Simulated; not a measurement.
# BP in P6₂22

Space group P6₂22 (No. 180); a = b = 3.2404 Å, c = 6.9012 Å, α = β = 90.00°, γ = 120.00°

| atom | site | symmetry | x | y | z |
|---|---|---|---|---|---|
| B | 3d | 222 | 0.5000 | 0.0000 | 0.5000 |
| P | 3c | 222 | 0.5000 | 0.0000 | 0.0000 |

Problem. What layers does a cut along (100) meet, and what is the surface unit cell?

Solution. Surface mesh 3.240 Å × 6.901 Å, angle 90.0°, area 22.36 Å². The stacking repeats (up to a lateral shift) every 2.806 Å. Layers (atoms within 0.1 Å grouped), per mesh:

```csv
layer,height (Å),atoms,gap to next (Å)
1,0.00,B2 P2,1.40
2,1.40,B P,1.40
```

Relaxed structure: LDA, not spin-polarised, no dispersion term. These elements were put into this structure type; it need not be a real phase. Worked out with spglib and pymatgen to 0.01 Å.
